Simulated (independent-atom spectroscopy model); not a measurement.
## X-ray reflectivity of V / GaAs

Model calculation of the specular X-ray reflectivity by Parratt recursion with Névot-Croce roughness and Henke factors; no beam divergence or background; θ is the grazing angle of incidence, not 2θ. Photon energy 6930.3 eV; layers from the top.

```
layer  density (g/cm³)  thickness (nm)  roughness of its top (nm)
    V             5.55              18                       0.63
 GaAs             5.32       substrate                       0.38
```

(θ (°), log₁₀ R): (0.100, -0.03), (0.150, -0.05), (0.200, -0.07), (0.250, -0.10), (0.300, -0.14), (0.350, -0.27), (0.400, -0.65), (0.450, -1.12), (0.500, -1.51), (0.550, -1.66), (0.600, -1.81), (0.650, -2.07), (0.700, -2.34), (0.750, -2.46), (0.800, -2.51), (0.850, -2.62), (0.900, -2.83), (0.950, -3.06), (1.000, -3.15), (1.050, -3.15), (1.100, -3.22), (1.150, -3.38), (1.200, -3.61), (1.250, -3.75), (1.300, -3.74), (1.350, -3.74), (1.400, -3.86), (1.450, -4.07), (1.500, -4.29), (1.550, -4.32), (1.600, -4.27), (1.650, -4.31), (1.700, -4.48), (1.750, -4.74), (1.800, -4.89), (1.850, -4.83), (1.900, -4.78), (1.950, -4.88), (2.000, -5.12), (2.050, -5.41)

The reflectivity stays below one half from 0.4° on. Away from its ends the grid shows 2 minima deeper than 0.02 in log₁₀ R, and log₁₀ R is -5.4 at 2.05°.
